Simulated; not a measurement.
Input file for the program:

Input:
```yaml
crystal:
  lattice:
    - [-2.0236663968, 2.0236663968, 4.4276228914]
    - [2.0236663968, -2.0236663968, 4.4276228914]
    - [2.0236663968, 2.0236663968, -4.4276228914]
  atoms:
    - { symbol: Ti, position: [0.75, 0.25, 0.5] }
    - { symbol: Ti, position: [0.25, 0.75, 0.5] }
    - { symbol: Ti, position: [0.5, 0.5, 0.0] }
    - { symbol: Tl, position: [0.0, 0.0, 0.0] }
kpoints:
  mp_grid: { grid: [14, 14, 14] }
hamiltonian:
  xc: r2scan
  pseudopotentials: { kind: paw }
scf:
  occupations: { method: gaussian, width: 0.1 }
relax:
  f_tol: 0.01
  max_steps: 60
  cell: { stress_tol: 0.015 }
output: { eigenvalues: true }
```

Output (shortened):

```
Pseudopotential: Ti, paw, valence charge 12
Pseudopotential: Tl, paw, valence charge 13
Functional definition: r2SCAN
Crystal: 4 atoms, lattice volume = 72.528 Å³
Basis set: ecut = 500 eV, 1865 PW (Γ), exchange–correlation on 160×160×160 points (64 copies of the dense FFT grid, shifted against one another)
Bands: 30, of which v1, the nominal top of the filled ones, is band 25 counted from 1 (24 counted from 0)
Symmetry: 16 space group operations
Space group: I4/mmm (ITA 139), of the structure as read, at distance tolerance 4.2e-5 Å
k-points: 244 of 2744
SCF iter   1: F=—  HF=-18971.862433 eV  |F-HF|=—  |Δ(HF+E_count)|=         —  Δρ=1.93e-2  dr2=3.01e-1  dr2_τ=5.42e-2  ethr=1.77e-3  ⟨swp⟩=4.1  Hψ=29462  notcnv=0
preconditioner: auto → Kerker (q_TF=auto, 2.556 Å⁻¹)
SCF iter   2: F=—  HF=-18971.898440 eV  |F-HF|=—  |Δ(HF+E_count)|=   3.60e-2  Δρ=6.77e-3  dr2=4.12e-2  dr2_τ=3.96e-3  ethr=6.15e-4  ⟨swp⟩=2.7  Hψ=15848  notcnv=0  defer=150
SCF iter   3: F=—  HF=-18971.900802 eV  |F-HF|=—  |Δ(HF+E_count)|=   2.36e-3  Δρ=7.18e-3  dr2=6.55e-2  dr2_τ=3.23e-3  ethr=8.41e-5  ⟨swp⟩=2.2  Hψ=10099  notcnv=0  defer=150
SCF iter   4: F=—  HF=-18971.897212 eV  |F-HF|=—  |Δ(HF+E_count)|=   3.59e-3  Δρ=2.50e-3  dr2=3.70e-3  dr2_τ=3.27e-4  ethr=8.41e-5  ⟨swp⟩=2.0  Hψ=9462  notcnv=0  defer=150
SCF iter   5: F=—  HF=-18971.898588 eV  |F-HF|=—  |Δ(HF+E_count)|=   1.38e-3  Δρ=6.09e-4  dr2=2.03e-4  dr2_τ=8.08e-6  ethr=7.56e-6  ⟨swp⟩=3.0  Hψ=12879  notcnv=0  defer=150
SCF iter   6: F=—  HF=-18971.898685 eV  |F-HF|=—  |Δ(HF+E_count)|=   9.66e-5  Δρ=1.07e-4  dr2=9.77e-6  dr2_τ=7.48e-7  ethr=4.14e-7  ⟨swp⟩=3.0  Hψ=13580  notcnv=0  defer=150
SCF iter   7: F=—  HF=-18971.898689 eV  |F-HF|=—  |Δ(HF+E_count)|=   4.29e-6  Δρ=3.44e-5  dr2=1.37e-6  dr2_τ=4.79e-8  ethr=1.99e-8  ⟨swp⟩=2.0  Hψ=9053  notcnv=0  defer=147
SCF iter   8: F=-18971.898690 eV  HF=-18971.898690 eV  |F-HF|=1.23e-8  |Δ(HF+E_count)|=   2.44e-7  Δρ=8.58e-6  dr2=7.96e-8  dr2_τ=2.65e-9  ethr=2.04e-10  ⟨swp⟩=5.8  Hψ=28720  notcnv=0
the search or the solves at the SCF's close seem to have found levels that the self-consistency loop had missed (the run counts 1) …
SCF 1 converged in 8 iterations: F = -18971.898690 eV  dr2 = 7.96e-8
relax step   1: F+E_penalty+E_count = -18971.89868961 eV  Δ(F+E_penalty+E_count) = +0.000e0 eV  max|allowed force component| = 7.589e-19 eV/Å  Δτ_max = 0.0000 Å  P = +0.010 GPa  Ω = 72.528 Å³  (8 SCF iters, dr2 threshold 1.00e-7 eV, accepted)
Crystal: 4 atoms, lattice volume = 72.541 Å³
iter 1 solved again at ethr=3.74e-9 eV; its pass at ethr=3.10e-3 eV (dr2=1.83e-6 eV) is discarded
SCF iter   1: F=—  HF=-18971.898674 eV  |F-HF|=—  |Δ(HF+E_count)|=         —  Δρ=5.30e-5  dr2=1.90e-6  dr2_τ=7.22e-6  ethr=3.74e-9  ⟨swp⟩=2.1  Hψ=38506  notcnv=0
preconditioner: auto → Kerker (q_TF=auto, 2.556 Å⁻¹)
SCF iter   2: F=—  HF=-18971.898685 eV  |F-HF|=—  |Δ(HF+E_count)|=   1.08e-5  Δρ=3.30e-5  dr2=6.58e-7  dr2_τ=6.10e-8  ethr=3.74e-9  ⟨swp⟩=2.0  Hψ=13011  notcnv=0
SCF iter   3: F=—  HF=-18971.898685 eV  |F-HF|=—  |Δ(HF+E_count)|=   8.49e-8  Δρ=2.24e-5  dr2=5.96e-7  dr2_τ=2.31e-8  ethr=1.34e-9  ⟨swp⟩=2.0  Hψ=8528  notcnv=0
SCF iter   4: F=—  HF=-18971.898685 eV  |F-HF|=—  |Δ(HF+E_count)|=   2.80e-8  Δρ=1.26e-5  dr2=1.12e-7  dr2_τ=6.51e-9  ethr=1.22e-9  ⟨swp⟩=2.0  Hψ=8169  notcnv=0
SCF iter   5: F=—  HF=-18971.898685 eV  |F-HF|=—  |Δ(HF+E_count)|=   2.39e-8  Δρ=2.92e-6  dr2=5.88e-9  dr2_τ=1.13e-10  ethr=2.28e-10  ⟨swp⟩=2.1  Hψ=8534  notcnv=0
SCF iter   6: F=-18971.898685 eV  HF=-18971.898685 eV  |F-HF|=8.29e-10  |Δ(HF+E_count)|=   2.68e-9  Δρ=9.44e-7  dr2=1.29e-9  dr2_τ=3.83e-11  ethr=2.97e-12  ⟨swp⟩=4.0  Hψ=22907  notcnv=0
SCF 2 converged in 6 iterations: F = -18971.898685 eV  dr2 = 1.29e-9
relax step   2: F+E_penalty+E_count = -18971.89868539 eV  Δ(F+E_penalty+E_count) = +4.222e-6 eV  max|allowed force component| = 5.204e-18 eV/Å  Δτ_max = 0.0000 Å  P = -0.011 GPa  Ω = 72.541 Å³  energy of the carried Pulay correction = -5.801e-6 eV  (6 SCF …
Crystal: 4 atoms, lattice volume = 72.533 Å³
iter 1 solved again at ethr=3.82e-10 eV; its pass at ethr=3.10e-3 eV (dr2=1.87e-7 eV) is discarded
SCF iter   1: F=—  HF=-18971.898688 eV  |F-HF|=—  |Δ(HF+E_count)|=         —  Δρ=1.74e-5  dr2=1.81e-7  dr2_τ=1.02e-6  ethr=3.82e-10  ⟨swp⟩=2.5  Hψ=39793  notcnv=0
preconditioner: auto → Kerker (q_TF=auto, 2.556 Å⁻¹)
SCF iter   2: F=—  HF=-18971.898690 eV  |F-HF|=—  |Δ(HF+E_count)|=   1.62e-6  Δρ=8.65e-6  dr2=4.18e-8  dr2_τ=3.86e-9  ethr=3.69e-10  ⟨swp⟩=2.0  Hψ=13291  notcnv=0
SCF iter   3: F=—  HF=-18971.898690 eV  |F-HF|=—  |Δ(HF+E_count)|=   7.04e-9  Δρ=5.99e-6  dr2=3.84e-8  dr2_τ=1.59e-9  ethr=8.52e-11  ⟨swp⟩=2.0  Hψ=8697  notcnv=0
SCF iter   4: F=—  HF=-18971.898690 eV  |F-HF|=—  |Δ(HF+E_count)|=   1.22e-9  Δρ=4.42e-6  dr2=2.04e-8  dr2_τ=9.26e-10  ethr=7.83e-11  ⟨swp⟩=2.0  Hψ=8505  notcnv=0
SCF iter   5: F=—  HF=-18971.898690 eV  |F-HF|=—  |Δ(HF+E_count)|=  4.73e-11  Δρ=1.71e-6  dr2=2.96e-9  dr2_τ=2.86e-11  ethr=4.17e-11  ⟨swp⟩=1.7  Hψ=7593  notcnv=0
SCF iter   6: F=-18971.898690 eV  HF=-18971.898690 eV  |F-HF|=2.55e-11  |Δ(HF+E_count)|=  4.37e-11  Δρ=2.84e-7  dr2=7.84e-11  dr2_τ=1.07e-12  ethr=1.76e-12  ⟨swp⟩=3.0  Hψ=23741  notcnv=0
SCF 3 converged in 6 iterations: F = -18971.898690 eV  dr2 = 7.84e-11
relax step   3: F+E_penalty+E_count = -18971.89868991 eV  Δ(F+E_penalty+E_count) = -4.522e-6 eV  max|allowed force component| = 7.806e-18 eV/Å  Δτ_max = 0.0000 Å  P = +0.002 GPa  Ω = 72.533 Å³  energy of the carried Pulay correction = -2.092e-6 eV  (6 SCF …
Crystal: 4 atoms, lattice volume = 72.533 Å³
iter 1 solved again at ethr=1.14e-8 eV; its pass at ethr=3.10e-3 eV (dr2=5.60e-6 eV) is discarded
SCF iter   1: F=—  HF=-18971.898691 eV  |F-HF|=—  |Δ(HF+E_count)|=         —  Δρ=6.48e-7  dr2=7.90e-11  dr2_τ=2.87e-10  ethr=1.14e-8  ⟨swp⟩=3.3  Hψ=47602  notcnv=0
preconditioner: auto → Kerker (q_TF=auto, 2.556 Å⁻¹)
SCF iter   2: F=—  HF=-18971.898691 eV  |F-HF|=—  |Δ(HF+E_count)|=   9.23e-7  Δρ=3.76e-7  dr2=4.84e-11  dr2_τ=1.74e-11  ethr=1.00e-12  ⟨swp⟩=2.8  Hψ=14141  notcnv=0
SCF iter   3: F=—  HF=-18971.898691 eV  |F-HF|=—  |Δ(HF+E_count)|=  2.91e-11  Δρ=2.59e-7  dr2=6.67e-11  dr2_τ=4.44e-12  ethr=1.00e-12  ⟨swp⟩=1.1  Hψ=7342  notcnv=0
SCF iter   4: F=—  HF=-18971.898691 eV  |F-HF|=—  |Δ(HF+E_count)|=  7.28e-12  Δρ=1.13e-7  dr2=1.46e-11  dr2_τ=1.23e-12  ethr=1.00e-12  ⟨swp⟩=1.0  Hψ=7332  notcnv=0
SCF iter   5: F=-18971.898691 eV  HF=-18971.898691 eV  |F-HF|=1.09e-11  |Δ(HF+E_count)|=  3.64e-12  Δρ=3.44e-8  dr2=7.82e-13  dr2_τ=6.65e-14  ethr=1.00e-12  ⟨swp⟩=3.3  Hψ=26080  notcnv=0
SCF 4 converged in 5 iterations: F = -18971.898691 eV  dr2 = 7.82e-13
relax step   4: F+E_penalty+E_count = -18971.89869146 eV  Δ(F+E_penalty+E_count) = -1.550e-6 eV  max|allowed force component| = 2.602e-18 eV/Å  Δτ_max = 0.0000 Å  P = +0.002 GPa  Ω = 72.533 Å³  stress off target by 2.30e-3 GPa  SCF on the basis re-selected at …
basis re-selected at this cell: Δ(F+E_penalty+E_count) = -1.550e-6 eV, ΔP = +0.000 GPa vs the last step
the relaxation is at rest under the 16 symmetry operations that the run kept from its start: a minimum is not shown …
SCF converged after 5 iterations
Stability not checked: this state was not tested for a lower state beside it, because too few of the mixer's solves of this state at the end of the SCF gave a …
Free energy (F): -18971.898691 eV
Harris-Foulkes:  -18971.898691 eV  (|F-HF|=1.09e-11)
Internal energy: -18971.885100 eV  (E = F + TS)
E sigma→0 (E₀):  -18971.891896 eV
Entropy (-TS):   -0.013592 eV (-3.398 meV/atom)
Fermi energy:    13.972237 eV
--- Per-component energies (eV) ---
  E_band       = -446.431576
  E_kinetic    = 1155.542150
  E_local      = -3102.668715  (includes V_loc(G=0)·N_el)
  E_nonlocal   = 339.340263
  E_hartree    = 1251.700654
  E_xc         = -497.079280
  E_vxc        = -555.720640  (∫ρ·V_xc dr)
  E_paw        = -13365.821700  (= ΣΔE_a)
  E_vpaw       = -825.994999  (= ΣTr[D̂ρ^β])
  E_aug_tail   = 0.000297  (compensation charges beyond the density's cutoff)
  E_vtau       = 39.668752  (kinetic-family band-sum trace: ∫τ·v_τ [+ j·A + Jᵃ·Aᵃ] dr)
  E_ewald      = -4753.178158
  E_core_change = 0.279390  (= ΣΔE_core)
  E_smearing   = -0.013592  (= −TS)
  E_closure    = 0.000000  (closes the sum)
  Σ components = -18971.898691   (vs F -18971.898691, Δ=0.00e0)
  [band-id]    e_kinetic+e_local+e_nonlocal+2·e_hartree+e_vxc+e_vpaw+e_augmentation_tail+e_vtau = -446.431584   (vs E_band -446.431576, Δ=-8.36e-6)
--- Forces (eV/Å), atoms counted from 1 ---
  atom   1  Ti     0.00000000     0.00000000     0.00000000
  atom   2  Ti     0.00000000     0.00000000     0.00000000
  atom   3  Ti     0.00000000     0.00000000     0.00000000
  atom   4  Tl     0.00000000     0.00000000     0.00000000
  max |Σ_I F_I| component: 3.47e-18 eV/Å
--- Stress (GPa, compression-positive) ---
        0.001716       0.000000       0.000000
        0.000000       0.001716       0.000000
        0.000000       0.000000       0.002298
  P = ⅓ Tr σ = 0.0019 GPa (0.019 kbar)
--- Band table (eV; the first three rows and the last of 244) ---
  k-point 0: bands = ["-45.3217", "-45.1863", "-45.1001", "-20.6266", "-20.6091", "-20.6091", "-20.4946", "-20.4946", "-20.4086", "-20.2043", "-20.1171", "-20.1171", "1.8151", "1.8652", "1.9071", "2.0011", "2.0011", "4.4228", "11.6452", "11.8306", "12.7763", …
  k-point 1: bands = ["-45.3207", "-45.1846", "-45.1025", "-20.6233", "-20.6149", "-20.6102", "-20.4974", "-20.4748", "-20.4054", "-20.2051", "-20.1390", "-20.1155", "1.8324", "1.8702", "1.9195", "1.9957", "2.0011", "4.5239", "11.6722", "11.8704", "12.5362", …
  k-point 2: bands = ["-45.3182", "-45.1799", "-45.1094", "-20.6301", "-20.6153", "-20.6130", "-20.5035", "-20.4192", "-20.3972", "-20.2081", "-20.2001", "-20.1113", "1.8762", "1.8805", "1.9538", "1.9805", "2.0000", "4.8201", "11.5201", "11.9766", "12.2800", …
  k-point 243: bands = ["-45.3076", "-45.2004", "-45.1002", "-20.6606", "-20.6606", "-20.5107", "-20.4349", "-20.4349", "-20.4038", "-20.3313", "-20.1237", "-20.1237", "1.7673", "1.8745", "1.9041", "1.9703", "1.9703", "5.4422", "8.9140", "11.8146", "13.1744", …
--- Relaxed structure (3 steps of the walk, 3 accepted, 1 SCFs on fresh bases) ---
  F+E_penalty+E_count = -18971.89869146 eV   max|allowed force component| = 2.602e-18 eV/Å   (the final SCF, on the basis selected at the relaxed cell)
  cell:  # Å, volume = 72.5330 Å³
    - [-2.023946851242365, 2.023946851242365, 4.426674805960024]
    - [2.023946851242365, -2.023946851242365, 4.426674805960024]
    - [2.023946851242365, 2.023946851242365, -4.426674805960024]
  atoms:
    - { symbol: Ti, position: [0.7500000000000001, 0.24999999999999994, 0.5000000000000001] }
    - { symbol: Ti, position: [0.24999999999999994, 0.7500000000000001, 0.5000000000000001] }
    - { symbol: Ti, position: [0.5, 0.5, 0.0] }
    - { symbol: Tl, position: [0.0, 0.0, 0.0] }
```

Cost: roughly 90 core-seconds on shared cores.

The workflow started from a Materials Project entry (that database holds measured and hypothetical structures alike); the Crystallography Open Database copy checked does not list it. With Ti and Tl taken as one species the structure keeps the space group I4/mmm but repeats in a smaller primitive cell, so it may be an ordered model of a mixed-site phase. Its standing as an ambient phase is unchecked. Symmetry was held in the r²SCAN relaxation; whether a distortion lowers the energy is not shown. The run is not spin-polarised. Scalar-relativistic: spin–orbit coupling is off unless named, which matters more the heavier the elements.

Potentials: the later of the program's two PAW sets.

The program is a plane-wave DFT code.
